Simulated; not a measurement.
## LuIn$_{3}$, first-principles data

LuIn3:
Space group Pm-3m (No. 221); a = 4.5206 Å, b = 4.5206 Å, c = 4.5206 Å, α = 90.00°, β = 90.00°, γ = 90.00°

| atom | site | symmetry | x | y | z |
|---|---|---|---|---|---|
| Lu | 1a | m-3m | 0.0000 | 0.0000 | 0.0000 |
| In | 3c | 4/mm.m | 0.0000 | 0.5000 | 0.5000 |

Space group Pm-3m (No. 221), Cu3Au type; conventional cell a = b = c = 4.521 Å, α = β = γ = 90.00°.

Method: PBEsol in a plane-wave PAW code. Geometry: relaxed at this level of theory. Other levels are named where they apply.

**Cell and energy**

| Quantity | Result |
|---|---|
| Volume per atom | 23.09 Å³ |
| Density | 9.34 g/cm³ |
| Formation energy from the elements (no fitted shifts) | -0.38 eV/atom |

**Electronic structure**

| Property | Result |
|---|---|
| Electronic character | metallic (no gap) |
| Density of states at the Fermi level | 0.53 states/eV per atom (mean over ±0.08 eV) |
| Gap with spin–orbit coupling | none (metallic) |

**Mechanics**

| Property | Value |
|---|---|
| Bulk modulus (Birch–Murnaghan fit) | 65.0 GPa |
| Pressure derivative B′ | 4.5 |
| Elastic constants (relaxed ions, GPa) | C11 = 97.6, C12 = 45.9, C44 = 30.2 |
| Mechanical stability | stable (all eigenvalues of C positive) |
| Hill bulk and shear moduli | 63.1 and 28.4 GPa |
| Young's modulus | 74.1 GPa |
| Poisson's ratio | 0.30 |
| Debye temperature from the elastic constants | 204 K |

**Phonons**

| Item | Result |
|---|---|
| Highest zone-centre frequency | 144 cm⁻¹ |
| Zone-centre stability | no imaginary mode at Γ |

The workflow started from an entry of the Crystallography Open Database (COD). Its standing as an ambient phase is unchecked. Symmetry was held in the PBEsol relaxation. As this level gives no gap, shear constants depend on the k-mesh and smearing (Fermi–Dirac, 0.1 eV here). As this level gives no gap, phonon frequencies hold no LO–TO term and depend on the k-mesh and smearing (Fermi–Dirac, 0.1 eV here). The references are the lowest solids computed at this level, not always the standard phases. Scalar-relativistic: spin–orbit coupling is off unless named, which matters more the heavier the elements.

Potentials: the later of the program's two PAW sets.
